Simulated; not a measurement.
CaClF:
```xyz
6
Lattice="3.8664 0.0000 0.0000 0.0000 3.8664 0.0000 0.0000 0.0000 6.8752" Properties=species:S:1:pos:R:3 pbc="T T T"
Ca     0.0000     1.9332     5.5470
Ca     1.9332     0.0000     1.3282
Cl     1.9332     0.0000     4.4463
Cl     0.0000     1.9332     2.4289
F      1.9332     1.9332     0.0000
F      0.0000     0.0000     0.0000
```

Relaxed with r²SCAN. Special points in fractions of this cell's reciprocal vectors: Γ (0.000, 0.000, 0.000); X (0.000, 0.500, 0.000); M (0.500, 0.500, 0.000); Z (0.000, 0.000, 0.500); R (0.000, 0.500, 0.500); A (0.500, 0.500, 0.500).

Question: List the band energies nearest the valence-band maximum at these points for r²SCAN in a plane-wave PAW code.

Answer: In eV from the valence-band maximum; about four levels below and three above (degenerate sets whole), none deeper than 8.9 eV; points with the same levels are listed once.

```csv
k,below,above
Γ,-1.06 -1.06 -0.05 -0.05 -0.01,6.28 7.20 7.29
X,-0.62 -0.62 -0.31 -0.31,7.34 7.34 7.73 7.73
M,-0.80 -0.80 -0.64 -0.64,7.87 7.87 8.52 8.52
Z,-0.98 -0.98 -0.61 -0.08 -0.08,6.79 7.17 7.82
R,-0.60 -0.60 -0.12 -0.12,7.41 7.41 8.07 8.07
A,-0.82 -0.82 -0.72 -0.72,8.35 8.35 8.44 8.44
```

Space group P4/nmm. The first step of the workflow began from a Materials Project structure, measured or hypothetical; the Crystallography Open Database files this formula in space group No. 129, but the cells were not matched. Whether it is the stable phase at ambient conditions was not checked. The r²SCAN relaxation kept the symmetry of its start; whether a distortion lowers the energy is not shown.

Potentials: the later of the program's two PAW sets.
